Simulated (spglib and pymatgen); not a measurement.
## BiOF structure problem

A powder of BiOF is tetragonal.

Simulated powder pattern, Cu Kα1, λ = 1.54056 Å (kinematic, ideal powder, no thermal factors, no anomalous dispersion; the 18 strongest lines at most, above 1 %, up to 2θ = 90°):

```csv
2θ (°),I/Imax (%)
14.32,12
27.88,100
28.86,20
33.91,40
37.74,19
45.11,34
48.71,19
50.54,15
56.60,8.6
57.05,30
57.61,12
63.21,8.4
65.28,9.8
72.82,10
78.24,6.3
81.38,7.0
85.52,9.7
88.53,10
```

What lattice and cell parameters give these lines?

Centring P, a = b = 3.736 Å, c = 6.182 Å, α = β = γ = 90.00°. Lines: 14.32° (001), 27.88° (101), 28.86° (002), 33.91° (110), 37.74° (102), 45.11° (112), 48.71° (200), 50.54° (103), 56.60° (113), 57.05° (211), 57.61° (202), 63.21° (212), 65.28° (104), 72.82° (213), 78.24° (301), 81.38° (310), 85.52° (214), 88.53° (312). The structure behind the pattern has space group P4/nmm, origin choice 1 (No. 129); the lines alone need not fix it.

The structure is the DFT-relaxed one (GGA, GGA+U or r2SCAN) of Materials Project entry mp-23074. Worked out with spglib and pymatgen to 0.01 Å.
